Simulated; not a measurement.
SiOs in space group P2_13 (No. 198; Si on 4a, Os on 4a), r²SCAN (plane waves, PAW): ε∞ = 21.1, cell volume 107.70 Å³. Infrared-active transverse modes:

```
ω_TO (cm⁻¹)  oscillator strength S_xx (e²/amu)
-----------  ---------------------------------
160.2                                  0.02328
213.6                                 0.004261
305.7                                    1.707
328.4                                   0.3283
478.4                                   0.9177
```

Task: Compute the static dielectric constant.

Result: Each mode adds (4.921e7/V) S/ω²: 0.41, 0.04, 8.35, 1.39, 1.83. So ε0 = 33.1.

The first step of the workflow began from a Materials Project structure, measured or hypothetical; the Crystallography Open Database files this formula in space group No. 198, but the cells were not matched. Its standing as an ambient phase is unchecked. The cell was relaxed with r²SCAN under the symmetry of its start; whether a distortion lowers the energy is not shown. The run is not spin-polarised. Spin–orbit coupling is left out wherever it is not named.

Potentials: the later of the program's two PAW sets.
